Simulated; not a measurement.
The relaxed structure here is a generated cell of Al2Cu: the first start was made by placing the elements on the sites of a structure type, and the end was not matched to a known phase here, so it may be hypothetical. Known forms of Al2Cu include space group No. 140.

A relaxed structure of Al$_{2}$Cu. Space group P4₁2₁2 (No. 92). Level of theory: PBE (plane waves to 420 eV, PAW, scalar-relativistic).

Space group P4₁2₁2 (No. 92); a = b = 4.782 Å, c = 8.259 Å, α = β = γ = 90.00°

```tsv
atom	site	symmetry	x	y	z
Cu	4a	..2	0.1197	0.1197	0.0000
Al	8b	1	0.2371	0.1318	0.3164
```

| Item | Value |
|---|---|
| Volume per atom | 15.74 Å³ |
| Density | 4.13 g/cm³ |
| Band gap | zero (metallic) |
| Density of states at the Fermi level | about 0.38 states/eV/atom (0.05 eV Fermi–Dirac broadening, 8×8×5 k-mesh) |
| Shortest distances | Al–Cu 2.49 Å; Al–Al 2.73 Å; Cu–Cu 3.40 Å |
| k-mesh | 8×8×5 |

Band energies at high-symmetry points (eV from the Fermi level; labels of this space group; no spin-orbit coupling), from −5 eV up to 2.8 eV:

| point | energies |
|---|---|
| Γ | -4.55 -4.38 -4.38 -4.38 -4.18 -4.07 -4.06 -3.94 -3.94 -3.85 -3.80 -3.78 -3.78 -3.69 -3.69 -3.68 -3.68 -3.09 -3.09 -2.37 -2.12 -1.88 -1.88 -1.47 -1.22 -1.21 -0.90 -0.69 -0.69 -0.41 2.31 2.60 2.60 |
| X | -4.68 -4.68 -4.36 -4.36 -4.23 -4.23 -4.18 -4.18 -3.99 -3.99 -3.91 -3.91 -3.87 -3.87 -3.67 -3.67 -3.63 -3.63 -3.55 -3.55 -2.53 -2.53 -1.31 -1.31 -0.41 -0.41 -0.13 -0.13 -0.12 -0.12 0.36 0.36 0.64 0.64 0.91 0.91 |
| M | -4.08 -4.08 -4.03 -4.03 -3.94 -3.94 -3.90 -3.90 -3.81 -3.81 -3.67 -3.67 -3.66 -3.66 -3.41 -3.41 -2.93 -2.93 -2.77 -2.77 0.92 0.92 1.47 1.47 1.75 1.75 2.23 2.23 |
| Z | -4.83 -4.83 -4.74 -4.74 -4.18 -4.18 -4.04 -4.04 -4.00 -4.00 -3.86 -3.86 -3.84 -3.84 -3.70 -3.70 -3.57 -3.57 -3.32 -3.32 -2.80 -2.80 -2.13 -2.13 -1.70 -1.70 -0.14 -0.14 0.63 0.63 1.91 1.91 1.92 1.92 |
| R | -4.76 -4.76 -4.41 -4.41 -4.31 -4.31 -4.15 -4.15 -3.94 -3.94 -3.87 -3.87 -3.83 -3.83 -3.79 -3.79 -3.70 -3.70 -3.32 -3.32 -2.59 -2.59 -1.99 -1.99 -1.78 -1.78 -0.68 -0.68 -0.52 -0.52 1.81 1.81 2.13 2.13 |
| A | -4.48 -4.48 -4.48 -4.48 -4.16 -4.16 -4.16 -4.16 -3.92 -3.92 -3.92 -3.92 -3.68 -3.68 -3.68 -3.68 -3.55 -3.55 -3.55 -3.55 -2.22 -2.22 -2.22 -2.22 -1.14 -1.14 -1.14 -1.14 |

No spin polarisation in the result.

The run could not lose the symmetry of its start: the end is stationary, and may be a saddle point rather than a minimum.
